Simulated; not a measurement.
A: Ge (diamond), a = b = c = 5.6762 Å, α = β = γ = 90.00°
B: hypothetical VN (zinc blende), a = b = c = 4.383 Å, α = β = γ = 90.00°
C: TaC (rock salt), a = b = c = 4.4400 Å, α = β = γ = 90.00°

Scan: energy against volume (even scaling of the relaxed cell, symmetry kept). All come from one method, each on a k mesh of its own. All were relaxed with their symmetry unable to fall. Spin-orbit coupling is left out. TaC is run without spin polarisation. VN is run without spin polarisation. VN was placed on the zincblende prototype; in this space group it isn't among the measured cells at hand, so it is a hypothetical phase, unless it forms under other conditions; the measured ambient cells at hand have space group No. 225.

### Question
Order them by bulk modulus (fitted) (highest first) at the level PBEsol (plane waves to 420 eV, PAW, scalar-relativistic).

### Answer
C (344 GPa), B (254 GPa), A (67.1 GPa)

(Under strain, the slope of the energy per volume gives the stress and its curvature an elastic modulus.)
